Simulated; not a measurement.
The relaxed structure here is a generated cell of MgB2: the first start was made by placing the elements on the sites of a structure type, and the end was not matched to a known phase here, so it may be hypothetical. Known forms of MgB2 include space group No. 191.

A relaxed cell of MgB2 (C2/m (No. 12)), relaxed on a k-mesh at least as fine as the one used below. Computed with PBE (plane waves to 420 eV, PAW, scalar-relativistic). Γ-centred k-mesh 12×12×3 on the run's cell (coarser than for final values), Fermi–Dirac smearing 0.05 eV.

```
MgB2
1.0
    2.75486    -1.52731     0.00000
    2.75486     1.52731     0.00000
   -2.11543     0.00000    15.08624
B Mg
8 4
Direct
  0.75516   0.75516   0.05078
  0.75516   0.75516   0.55078
  0.43554   0.43554   0.05364
  0.43554   0.43554   0.55364
  0.24484   0.24484   0.44922
  0.24484   0.24484   0.94922
  0.56446   0.56446   0.44636
  0.56446   0.56446   0.94636
  0.12797   0.12797   0.16549
  0.12797   0.12797   0.66549
  0.87203   0.87203   0.33451
  0.87203   0.87203   0.83451
```

The atoms are displaced along an unstable phonon of this cell by (Å):

```csv
atom,ux,uy,uz
B1,0.000,0.150,0.000
B2,0.000,-0.150,0.000
B3,0.000,0.120,0.000
B4,0.000,-0.120,0.000
B5,0.000,0.150,0.000
B6,0.000,-0.150,0.000
B7,0.000,0.120,0.000
B8,0.000,-0.120,0.000
Mg9,0.000,0.064,0.000
Mg10,0.000,-0.064,0.000
Mg11,0.000,0.064,0.000
Mg12,0.000,-0.064,0.000
```

### Question
What forces (eV/Å) and pressure result?

### Answer
| atom | Fx | Fy | Fz |
|---|---|---|---|
| B1 | 0.09 | -0.13 | -0.08 |
| B2 | 0.09 | 0.13 | -0.08 |
| B3 | -0.38 | -0.02 | -0.25 |
| B4 | -0.38 | 0.02 | -0.25 |
| B5 | -0.09 | -0.13 | 0.08 |
| B6 | -0.09 | 0.13 | 0.08 |
| B7 | 0.38 | -0.02 | 0.25 |
| B8 | 0.38 | 0.02 | 0.25 |
| Mg9 | 0.00 | 0.15 | -0.07 |
| Mg10 | 0.00 | -0.15 | -0.07 |
| Mg11 | 0.00 | 0.15 | 0.07 |
| Mg12 | 0.00 | -0.15 | 0.07 |

Pressure -0.1 GPa.

The undisplaced cell is probably no minimum: from this displacement the run went on to C2/c (No. 15), 0.01 eV/atom below it.

No spin polarisation in the result.
